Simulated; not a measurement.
Here is an unrelaxed guess for GdNbO3.

```
Gd Nb O
1.0
     3.88917    0.00000    0.00000
     0.00000    3.88917    0.00000
     0.00000    0.00000    4.37088
Gd Nb O
1 1 3
Direct
  0.50000 0.50000 0.50000
  0.00000 0.00000 0.00000
  0.00000 0.00000 0.50000
  0.00000 0.50000 0.00000
  0.50000 0.00000 0.00000
```

Level of theory: DFT PBE, scalar-relativistic, plane waves, PAW. Settings: cutoff 420 eV, Γ-centred mesh 4×4×4 on the computed 5-atom cell, Gaussian smearing of 0.10 eV; collinear spin from starting moments 7.0 0.0 0.0 0.0 0.0 μB.

Formation energies are uncorrected and refer to the elements' standard structures at the same level (O₂ as a molecule).

Q: Estimate its pressure, forces and energy as it stands.

A: The pressure is 4.0 GPa (the mean over three directions, positive in compression), the largest force is 0.00 eV/Å (symmetry fixes the atoms), and the energy is −2.48 eV/atom against the elements. The shortest distance is 1.94 Å.

Q: How much does it gain on relaxing, and where does it end?

A: Relaxing gains about 0.10 eV/atom (the start's value is from the coarse mesh, so the gain is rough) in 9 ionic steps and ends at −2.58 eV/atom on the finer mesh. The symmetry goes from P4/mmm (No. 123) to Pm-3m (No. 221). The end has the cubic perovskite type. The volume per atom stays near 13.2 Å³. The shortest distance goes from 1.94 Å (Nb–O) to 2.02 Å (Nb–O). Conventional cell: a = 4.041 Å. Gd has 12 O at 2.86 Å and 8 Nb at 3.50 Å; around Nb lie 6 O at 2.02 Å and 8 Gd at 3.50 Å; O has 2 Nb at 2.02 Å, 4 Gd at 2.86 Å and 8 O at 2.86 Å.

The last run used collinear spin, a 10×10×10 mesh for its 5-atom cell and Gaussian smearing of 0.10 eV. No Hubbard U is applied to the open shell of Gd. Another magnetic order may lie lower. The relaxation can't lower the symmetry of the start. Symmetry constrained the relaxation, so the result can be a saddle point.

Wall time of the runs with 5 atoms in the input, where recorded: PBE single point, 23 s; PBE cell relaxation (2 runs), 1.7 to 3.1 min each. They ran on one thread of AMD EPYC (Zen 3). Launch command: `dft run input.yaml --threads 1 --pin off --max-ram 2560MiB --backend cpu --events-out ev --progress --plain --runs-dir out`. Each time covers all that its run computed. The hosts were shared with other jobs. The program was a development build.
